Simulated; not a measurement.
Pt:
```yaml
crystal:
  lattice:
    - [1.38349, 0.79876, 13.86231]
    - [-1.38349, 0.79876, 13.86231]
    - [0.00000, -1.59751, 13.86231]
  atoms:
    - { symbol: Pt, position: [0.86088, 0.86088, 0.86088] }
    - { symbol: Pt, position: [0.58263, 0.58263, 0.58263] }
    - { symbol: Pt, position: [0.30510, 0.30510, 0.30510] }
    - { symbol: Pt, position: [0.69490, 0.69490, 0.69490] }
    - { symbol: Pt, position: [0.41737, 0.41737, 0.41737] }
    - { symbol: Pt, position: [0.13912, 0.13912, 0.13912] }
```

Relaxed with r²SCAN. Special points in fractions of this cell's reciprocal vectors: Γ (0.000, 0.000, 0.000); T (0.500, 0.500, 0.500); H2 (0.831, 0.169, 0.500); H0 (0.500, -0.169, 0.169); L (0.500, 0.000, 0.000); S0 (0.334, -0.334, 0.000); S2 (0.666, 0.000, 0.334); F (0.500, 0.000, 0.500).

Question: List the band energies nearest the Fermi level at these points for the unnamed program at the r²SCAN level (PAW).

Answer: In eV from the Fermi level; about four levels below and three above (degenerate sets whole), none deeper than 8.9 eV; points with the same levels are listed once.

```csv
k,below,above
Γ,-0.65 -0.65 -0.38 -0.10 -0.10,5.70 10.35 10.45
T,-0.38 -0.38 -0.18 -0.18,7.16 7.45 13.51
H2,-0.43 -0.32 -0.20 -0.17,4.72 4.80 5.04
L,-0.35 -0.35 -0.09 -0.07,0.12 0.17 0.27
S0,-0.45 -0.28 -0.24 -0.17,4.70 4.80 5.03
F,-1.17 -0.68 -0.68 -0.04,0.12 0.19 0.21
```

Space group R-3m. The start of the workflow was typed in or built on a structure type; neither database checked (COD, Materials Project) lists it. It is not the phase usual at ambient conditions (space group No. 225). Symmetry was held in the r²SCAN relaxation; its stability against distortions is not shown here. No spin polarisation was allowed. Spin–orbit coupling is left out wherever it is not named.

Potentials: the earlier of the program's two PAW sets. The files were generated under PBE; for other functionals the program regenerates the frozen cores, and for LDA and PBEsol the local potential too.
